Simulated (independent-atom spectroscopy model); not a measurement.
# Electron backscattering and penetration of TbCo₂Ni₃

Material: TbCo₂Ni₃, density 9.211 g/cm³ (from a DFT-relaxed cell). Monte Carlo simulation with 6000 electron tracks, free-atom Dirac elastic cross sections and the Joy-Luo stopping power; no straggling, secondaries or channelling.

Beam tilt 0° from the normal.

```
beam (keV)  backscatter coefficient  mean exit energy / beam energy  depth holding 99 % of tracks (nm)  median deposition depth (nm)  radius holding 90 % of exits (nm)
         3                     0.35                            0.70                                 52                            16                                 26
         5                     0.33                            0.71                                110                            34                                 58
        15                     0.35                            0.72                                620                           190                                330
```

Run: 0.79 s of CPU time on 1 thread of Intel(R) Xeon(R) Processor @ 2.60GHz (shared host), peak memory 0.87 GiB.
